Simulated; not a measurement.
Starting cell, As (A7 type, space group R-3m):

```yaml
crystal:
  lattice:
    - [1.89173, 1.09219, 3.36977]
    - [-1.89173, 1.09219, 3.36977]
    - [0.00000, -2.18438, 3.36977]
  atoms:
    - { symbol: As, position: [0.23028, 0.23028, 0.23028] }
    - { symbol: As, position: [0.76972, 0.76972, 0.76972] }
```

In this cell atom 2 (As, nearest neighbour As at 2.535 Å; its periodic images, 3.78 Å or more away, move with it) is moved by u·(0.707, 0.707, 0.000) + v·(0.000, 0.000, 1.000); the rest is frozen.

Computed with PBE-D3(BJ) (plane waves to 420 eV, PAW, scalar-relativistic). k mesh 9×9×9 (Γ-centred), Fermi-Dirac smearing 0.05 eV. The energy includes the smearing's −TS. Points where atoms come too close for the PAW data are left out (x in tables, blank in figures). With partly filled bands, energies and forces of such displacements shift with the k mesh and the smearing. As was relaxed with its symmetry unable to fall. The last digit holds for this mesh only.

Changes of ΔE (eV/cell) from the point u = 0.000 Å, v = 0.000 Å when one coordinate moves alone (two changes are said to add if the coupling is within 5 % of the smaller one, nearly so within 20 %):

| point | change |
|---|---|
| u = 0.000 Å, v = -0.630 Å | 0.0909 |
| u = 0.000 Å, v = -0.420 Å | 0.2440 |
| u = 0.000 Å, v = -0.210 Å | 0.1304 |
| u = -0.630 Å, v = 0.000 Å | 1.2747 |
| u = -0.420 Å, v = 0.000 Å | 0.4547 |
| u = -0.210 Å, v = 0.000 Å | 0.0961 |
| u = 0.210 Å, v = 0.000 Å | 0.0738 |
| u = 0.420 Å, v = 0.000 Å | 0.3120 |
| u = 0.630 Å, v = 0.000 Å | 0.7571 |
| u = 0.000 Å, v = 0.210 Å | 0.1878 |
| u = 0.000 Å, v = 0.420 Å | 0.7538 |
| u = 0.000 Å, v = 0.630 Å | 1.5088 |

Do the two effects add at u = -0.420 Å, v = -0.420 Å? Give the computed change.

The sum of the single changes is 0.4547 + (0.2440) = 0.6987; the calculation gives 0.1787, so the coupling contributes -0.5200 (over 20 % of the smaller single change, not additive).

What is the change at u = -0.210 Å, v = -0.630 Å, where both move, and how far is it from the sum?

The sum of the single changes is 0.0961 + (0.0909) = 0.1870; the calculation gives 0.0905, so the coupling contributes -0.0965 (over 20 % of the smaller single change, not additive).

Do the two effects add at u = 0.420 Å, v = 0.210 Å? Give the computed change.

The sum of the single changes is 0.3120 + (0.1878) = 0.4998; the calculation gives 0.7727, so the coupling contributes 0.2729 (over 20 % of the smaller single change, not additive).

(A displaced cell: forces are minus the slopes of the energy, force constants its curvatures, and phonons follow from these.)
